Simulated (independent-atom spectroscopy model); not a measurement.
## X-ray reflectivity of Nb / MoS₂ / Ta / MgF₂ / GaN

Simulated: specular X-ray reflectivity by Parratt recursion with Névot-Croce roughness and Henke factors; no beam divergence or background; θ is the grazing angle of incidence, not 2θ. Photon energy 17479.3 eV; layers from the top.

```
layer  density (g/cm³)  thickness (nm)  roughness of its top (nm)
   Nb              7.4            4.76                       0.81
 MoS₂             4.51            4.46                       0.67
   Ta            14.34            1.85                       0.62
 MgF₂             3.09            9.14                       0.62
  GaN             6.15       substrate                       0.43
```

(θ (°), log₁₀ R): (0.070, -0.01), (0.090, -0.01), (0.110, -0.02), (0.130, -0.03), (0.150, -0.96), (0.170, -0.22), (0.190, -0.65), (0.210, -1.97), (0.230, -1.44), (0.250, -1.22), (0.270, -1.26), (0.290, -1.31), (0.310, -1.34), (0.330, -1.42), (0.350, -1.60), (0.370, -1.88), (0.390, -2.16), (0.410, -2.27), (0.430, -2.31), (0.450, -2.38), (0.470, -2.46), (0.490, -2.51), (0.510, -2.57), (0.530, -2.69), (0.550, -2.85), (0.570, -2.98), (0.590, -3.01), (0.610, -3.03), (0.630, -3.10), (0.650, -3.24), (0.670, -3.37), (0.690, -3.44), (0.710, -3.49), (0.730, -3.58), (0.750, -3.74), (0.770, -3.93), (0.790, -4.09), (0.810, -4.25), (0.830, -4.49), (0.850, -4.84)

The reflectivity stays below one half from 0.19° on. Away from its ends the grid shows 2 minima deeper than 0.02 in log₁₀ R, and log₁₀ R is -4.8 at 0.85°.
